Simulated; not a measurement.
LaWN₃ in space group Amm2 (No. 38; Pearson symbol oS20), PBEsol in a plane-wave PAW code, all energies at zero smearing, with the estimated change up to a 700 eV cutoff added, with one set of potentials and settings (totals compare only within such a set). Cell of 10 atoms (2 La, 2 W, 6 N): -35117.820 eV.

```csv
element,reference phase,E (eV/atom)
La,"P6_3/mmc, 4 atoms in the cell",-6161.2767
W,"Im-3m, 1 atoms in the cell",-10256.5620
N,"P2_13, 8 atoms in the cell",-378.4882
```

Formation energy per atom, worked out: (-35117.820 − 2×(-6161.2767) − 2×(-10256.5620) − 6×(-378.4882))/10 = -1.121 eV/atom (-108 kJ per mol of atoms), at 0 K, without zero-point energy or fitted corrections.

The first step of the workflow began from a Materials Project structure, measured or hypothetical; the Crystallography Open Database copy checked does not list it. Whether it is the stable phase at ambient conditions was not checked. Symmetry was held in the PBEsol relaxation. At this level the phase is dynamically unstable (imaginary phonons). No spin polarisation was allowed. The references are the lowest solids computed at this level, not always the standard phases (solids in place of the gases). Spin–orbit coupling is left out wherever it is not named.

Potentials: the later of the program's two PAW sets.
